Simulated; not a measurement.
SiBCN (R3m), relaxed with PBE (plane waves, PAW): a = b = 2.844 Å, c = 14.043 Å, α = β = 90.00°, γ = 120.00°.

```
Property                         Result
-------------------------------  ------
gap (eV)                           0.29
ΔH_f (eV/atom)                    -0.33
electron conductivity mass (mₑ)    0.35
```

### Question
The same phase is relaxed and computed with r²SCAN in the same code. What are the cell and these values now?

### Answer
a = 2.830 Å, b = 2.830 Å, c = 14.023 Å, α = 90.00°, β = 90.00°, γ = 120.00°.

- gap (eV): 0.64
- ΔH_f (eV/atom): -0.45
- electron conductivity mass (mₑ): 0.34

Typed or built starts, not in the databases checked: SiBCN, R3m (B on 3a, N on 3a, Si on 3a, C on 3a). All cells were relaxed under the symmetry of their starts (and spin orders); stability against distortions was not tested throughout.

Potentials: the earlier of the program's two PAW sets. The files were generated under PBE; for other functionals the program regenerates the frozen cores, and for LDA and PBEsol the local potential too.

The program is a plane-wave DFT code.

Formation energies count from the lowest solids of the elements computed at the same level, not from gases.
